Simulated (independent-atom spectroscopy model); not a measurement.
**Angle-resolved photoemission from 4.4 nm Ni on GaAs**

Simulated: angle-resolved photoelectron peak ratio of a uniform film on a substrate, with effective attenuation lengths from TPP-2M inelastic mean free paths (nominal band gaps) corrected for elastic scattering by the single-scattering albedo, Dirac-Hartree-Slater cross sections, magic-angle geometry in the dipole approximation. Angles are from the surface normal. Film Ni (8.38 g/cm³) on GaAs (5.32 g/cm³), photon energy 9251.7 eV, peaks Ni 1s (film) and As 2s (substrate).

Attenuation lengths: 1.15 nm for the film peak in the film, 7.61 nm for the substrate peak in the film and 11.0 nm in the substrate.

The ratio is R = R∞·[1 − exp(−d/(L_f cos θ))]/exp(−d/(L_s cos θ)), with L_f and L_s the first two lengths and R∞ = 3.390 the ratio of the bulk signals, which holds the third.

```
emission angle (°)  film/substrate ratio
                 0                  5.91
                10                  5.97
                20                  6.16
                30                  6.53
                40                  7.16
                45                  7.64
                50                  8.31
                55                  9.28
```
